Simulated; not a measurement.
# Property card for two-dimensional Ti2F2N

Ti2F2N:
```xyz
5
Lattice="2.8815 0.0000 0.0000 -1.4407 2.4954 0.0000 0.0000 0.0000 36.0000" Properties=species:S:1:pos:R:3 pbc="T T F"
F      0.0000     0.0000    15.4542
Ti     1.4407     0.8318    16.7529
N      0.0000     0.0000    18.0000
Ti     0.0000     1.6636    19.2471
F      0.0000     0.0000    20.5458
```
The run is spin-polarised; directions of the spins, atom by atom: 0 ↑ 0 ↑ 0.
The layer is periodic in x and y and isolated along z.

Method: r²SCAN+D4 in a plane-wave PAW code. Lattice and atoms are relaxed at this level; other levels are named.

**Structure**

```
Item                                        Result
-------------------------------------  -----------
In-plane lattice                       a = 2.881 Å
Distance between the outermost nuclei       5.09 Å
```

**Electronic structure**

```
Quantity                Result
--------------------  --------
Electronic character  metallic
Work function          4.91 eV
```

**Magnetism**

```
Quantity                  Result
--------------  ----------------
Magnetic order     ferromagnetic
Net moment      0.16 μB per atom
```

**Charges**

```
Quantity                             Result
-------------  ----------------------------
Bader charges  F -0.76, Ti +1.63, N -1.76 e
```

Space group P-3m1 (M2XT2 MXene (hcp sites)-type). The layer was typed in or built on a layer type; whether it exists free-standing was not checked. Symmetry was held in the r²SCAN+D4 relaxation; whether a distortion lowers the energy is not shown. The final state is ferromagnetic, the only order run, not a proven ground state. Other orbital occupations within this spin state were not tried. No Hubbard U is applied. The compound may be a true metal, but semilocal functionals without U, or a wrong spin order, can also close a gap.

Potentials: the later of the program's two PAW sets.
